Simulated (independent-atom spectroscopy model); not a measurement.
Calculated: angle-resolved photoelectron peak ratio of a uniform film on a substrate, with effective attenuation lengths from TPP-2M inelastic mean free paths (nominal band gaps) corrected for elastic scattering by the single-scattering albedo, Dirac-Hartree-Slater cross sections, magic-angle geometry in the dipole approximation. Angles are from the surface normal. Film Hf (12.55 g/cm³) on Si (2.33 g/cm³), photon energy 1253.6 eV, peaks Hf 4d5/2 (film) and Si 2s (substrate).

Attenuation lengths: 1.59 nm for the film peak in the film, 1.67 nm for the substrate peak in the film and 2.33 nm in the substrate.

Task: The model is R = R∞·[1 − exp(−d/(L_f cos θ))]/exp(−d/(L_s cos θ)), with L_f and L_s the lengths of the film and substrate peaks in the film, and R∞ = 5.010 the ratio of the two bulk signals. How thick is the film?

```
emission angle (°)  film/substrate ratio
                 0                  3.15
                10                  3.21
                20                  3.41
                30                  3.78
                40                  4.44
                45                  4.94
                50                  5.64
                55                  6.63
```

Result: d = 0.79 nm. At normal emission 1 − exp(−d/L_f) = 0.391 and exp(−d/L_s) = 0.622, which gives R ≈ 3.15.
